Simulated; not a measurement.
The cell whose phonons are given is a generated cell of Ru: the first start was made by placing the elements on the sites of a structure type, and the end was not matched to a known phase here, so it may be hypothetical. Known forms of Ru include space group No. 194.

Phonons of a relaxed structure of Ru by density-functional perturbation theory (low response-accuracy setting, no LO–TO term) at Γ and zone-boundary points with q components 0 or ½ of the primitive reciprocal vectors. Computed with PBE (plane waves to 420 eV, PAW, scalar-relativistic). Γ-centred k-mesh 22×22×22, Fermi–Dirac smearing 0.05 eV. The values are rounded to 5 cm⁻¹; in metals and narrow-gap cells they move by 10 % and more with mesh and smearing.

```
Ru
1.0
   -1.61389     1.61389     1.36826
    1.61389    -1.61389     1.36826
    1.61389     1.61389    -1.36826
Ru
1
Direct
  0.50000   0.50000   0.00000
```

Space group I4/mmm (No. 139), AFLOW prototype A_tI2_139_a (A_a).

```json
[
 {"q": "Γ", "wavenumbers (cm⁻¹; i marks imaginary)": "0 (×3)"},
 {"q": "N (½, 0, 0)", "wavenumbers (cm⁻¹; i marks imaginary)": "155i, 105i, 125"},
 {"q": "X (½, ½, 0)", "wavenumbers (cm⁻¹; i marks imaginary)": "250i, 60, 175"},
 {"q": "M (½, ½, ½)", "wavenumbers (cm⁻¹; i marks imaginary)": "110i (×2), 165"}
]
```

It is dynamically unstable: imaginary modes at N (½, 0, 0) (155i cm⁻¹), X (½, ½, 0) (250i cm⁻¹), M (½, ½, ½) (110i cm⁻¹).

Following the mode at X (½, ½, 0): The pattern moves Ru by 1.00 (largest amplitude of each element, relative to the largest of all) and lowers the symmetry to Cmcm (No. 63) in a cell of 2 atoms. On relaxation it does not go back: it reaches P6₃/mmc (No. 194), hcp (Mg type), 0.55 eV/atom below the parent; volume -3.4 %.

Ru is taken in the hexagonal space group P6₃/mmc (No. 194), the hcp (Mg type) structure, Pearson symbol hP2. Conventional cell: a = 2.7222 Å, b = 2.7222 Å, c = 4.2908 Å, α = 90.00°, β = 90.00°, γ = 120.00°. Ru on 2d sees 12 Ru at 2.659–2.722 Å (anticuboctahedral). (Neighbours: up to the widest gap in distance over summed covalent radii, below 1.35, at either atom.)

No spin polarisation in the result. A magnetic state may lie lower.
